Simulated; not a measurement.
Values for one crystal, relaxed and computed with DFT-PBEsol with PAW potentials; other levels are named.

Volume per atom: 20.69 Å³
Band gap: 1.84 eV (direct)
Young's modulus: 96.7 GPa
Hole effective mass with spin–orbit coupling: 0.42, 2.3, 2.3 mₑ (principal values)
Debye temperature from the elastic constants: 298 K
Hole effective mass: 0.39, 3.5, 3.5 mₑ (principal values)
Pressure derivative B′: 4.6

Which compound is it?
A. SiO2, Pbcn (Si on 4c, O on 8d)
B. BaO, rock salt
C. NiO, nearly rock salt
D. ZrO2, Pbca (Zr on 8c, O on 8c, O on 8c)

B, BaO, rock salt

Space group Fm-3m (rock salt). Symmetry was held in the PBEsol relaxation. Scalar-relativistic: spin–orbit coupling is off unless named, which matters more the heavier the elements.

Potentials: the earlier of the program's two PAW sets. The files were generated under PBE; for other functionals the program regenerates the frozen cores, and for LDA and PBEsol the local potential too.
